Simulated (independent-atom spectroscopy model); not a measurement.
## X-ray reflectivity of VO₂ / MgO / Si

Calculated: specular X-ray reflectivity by Parratt recursion with Névot-Croce roughness and Henke factors; no beam divergence or background; θ is the grazing angle of incidence, not 2θ. Photon energy 8047.8 eV; layers from the top.

```csv
layer,density (g/cm³),thickness (nm),roughness of its top (nm)
VO₂,4.01,49.7,0.53
MgO,3.21,48.4,0.2
Si,2.33,substrate,0.28
```

| θ (°) | log₁₀ R |
| --- | --- |
| 0.06 | -0.01 |
| 0.07 | -0.01 |
| 0.08 | -0.01 |
| 0.09 | -0.02 |
| 0.1 | -0.02 |
| 0.11 | -0.02 |
| 0.12 | -0.02 |
| 0.13 | -0.03 |
| 0.14 | -0.03 |
| 0.15 | -0.03 |
| 0.16 | -0.03 |
| 0.17 | -0.04 |
| 0.18 | -0.04 |
| 0.19 | -0.05 |
| 0.2 | -0.05 |
| 0.21 | -0.06 |
| 0.22 | -0.06 |
| 0.23 | -0.07 |
| 0.24 | -0.08 |
| 0.25 | -0.10 |
| 0.26 | -0.12 |
| 0.27 | -0.16 |
| 0.28 | -0.25 |
| 0.29 | -0.45 |
| 0.3 | -0.69 |
| 0.31 | -0.69 |
| 0.32 | -0.86 |
| 0.33 | -1.12 |
| 0.34 | -1.10 |
| 0.35 | -1.26 |
| 0.36 | -1.18 |
| 0.37 | -1.22 |
| 0.38 | -1.56 |
| 0.39 | -1.61 |
| 0.4 | -1.51 |
| 0.41 | -1.65 |
| 0.42 | -1.66 |
| 0.43 | -1.57 |
| 0.44 | -1.74 |
| 0.45 | -2.10 |
| 0.46 | -1.98 |
| 0.47 | -1.86 |
| 0.48 | -1.99 |
| 0.49 | -2.05 |
| 0.5 | -1.93 |
| 0.51 | -2.00 |
| 0.52 | -2.34 |
| 0.53 | -2.45 |
| 0.54 | -2.20 |
| 0.55 | -2.19 |
| 0.56 | -2.36 |
| 0.57 | -2.34 |
| 0.58 | -2.24 |
| 0.59 | -2.37 |
| 0.6 | -2.73 |
| 0.61 | -2.73 |
| 0.62 | -2.47 |
| 0.63 | -2.46 |
| 0.64 | -2.64 |
| 0.65 | -2.64 |

The reflectivity stays below one half from 0.29° on. Away from its ends the grid shows 8 minima deeper than 0.02 in log₁₀ R, and log₁₀ R is -2.6 at 0.65°.
